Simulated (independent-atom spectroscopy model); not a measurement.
# ZnI₂O₆: microprobe k-ratios

Material: ZnI₂O₆, density 5.228 g/cm³ (from a DFT-relaxed cell). Simulated microprobe data: single-scattering Monte Carlo (8000 tracks, Dirac elastic cross sections, Joy-Luo stopping), k-ratios against notional pure-element standards, absorption on the way out, no fluorescence or Coster-Kronig feeding. H to Be give no line. Absorption of lines under 1 keV comes from tables that are poor there, so their k-ratios are uncertain by tens of per cent; lines near an edge of the matrix are ill-defined too.

Beam 15 keV at normal incidence, take-off angle 52.5°.

```
 line  mass share (%)  k-ratio  k / mass fraction  escaping fraction  mean depth (nm)
Zn Kα            15.7    0.157               1.00               0.98              200
 I Lα            61.1    0.542               0.89               0.94              290
 O Kα            23.1    0.204               0.88               0.50              360
```

Run: 0.65 s of CPU time on 1 thread of Intel(R) Xeon(R) Processor @ 2.60GHz (shared host), peak memory 0.87 GiB. The time includes the standards where they had not yet been cached.
